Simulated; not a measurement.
Nb2CH2N2:
```
CELL_PARAMETERS angstrom
      3.16882     0.00000     0.00000
     -1.58441     2.74428     0.00000
      0.00000     0.00000    40.00000
ATOMIC_POSITIONS crystal
  Nb 0.66667 0.33333 0.46913
  C  0.00000 0.00000 0.50000
  Nb 0.33333 0.66667 0.53087
  N  0.66667 0.33333 0.56046
  N  0.33333 0.66667 0.43954
  H  0.66667 0.33333 0.58601
  H  0.33333 0.66667 0.41399
```
The layer is periodic in x and y and isolated along z.

Relaxed with PBE. Special points in fractions of this cell's reciprocal vectors: Γ (0.000, 0.000, 0.000); M (0.500, 0.000, 0.000); K (0.333, 0.333, 0.000).

**Question.** List the band energies nearest the Fermi level at these points for the unnamed program at the PBE with spin–orbit coupling level (PAW).

**Answer.** In eV from the Fermi level; about four levels below and three above (degenerate sets whole), none deeper than 8.9 eV; points with the same levels are listed once.

```csv
k,below,above
Γ,-0.47 -0.47 -0.36 -0.36,1.56 1.56 1.57 1.57
M,-2.27 -2.27 -1.69 -1.69,1.26 1.26 2.23 2.23
K,-2.91 -2.91 -2.89 -2.89,1.02 1.02 1.04 1.04
```

Space group P-3m1. The layer was typed in or built on a layer type; whether it exists free-standing was not checked. The cell was relaxed with PBE under the symmetry of its start; whether a distortion lowers the energy is not shown. No spin polarisation was allowed.

Potentials: the later of the program's two PAW sets.
